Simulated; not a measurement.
A starting guess for WSe2:

```xyz
6
Lattice="6.1861 0.0000 0.0000 0.0000 6.1861 0.0000 0.0000 0.0000 3.9839" Properties=species:S:1:pos:R:3 pbc="T T T"
W      0.0000     0.0000     0.0000
W      3.0930     3.0930     1.9919
Se     1.8865     1.8865     0.0000
Se     4.9795     1.2065     1.9919
Se     1.2065     4.9795     1.9919
Se     4.2996     4.2996     0.0000
```

### Question
What pressure and largest force component does PBE (plane waves, PAW) find here?

### Answer
-10.5 GPa and 0.13 eV/Å.

### Question
Cell and atoms are relaxed under the start's symmetry. What changes?

### Answer
The volume shrinks by 14.8 % and the energy changes by -211 meV/atom; space group P4_2/mnm. Structure at the end of this first relaxation, on a coarse k-mesh:
```xyz
6
Lattice="6.2050 0.0000 0.0000 0.0000 6.2050 0.0000 0.0000 0.0000 3.3756" Properties=species:S:1:pos:R:3 pbc="T T T"
W      0.0000     0.0000     0.0000
W      3.1025     3.1025     1.6878
Se     1.7696     1.7696     0.0000
Se     4.8721     1.3329     1.6878
Se     1.3329     4.8721     1.6878
Se     4.4354     4.4354     0.0000
```

The cell is a constructed one: a structure type filled with these elements; neither database checked (COD, Materials Project) lists it. It is not the phase usual at ambient conditions (space group No. 194). The PBE relaxation kept the symmetry of its start; whether a distortion lowers the energy is not shown. No spin polarisation was allowed. Spin–orbit coupling is left out wherever it is not named.

Potentials: the later of the program's two PAW sets.
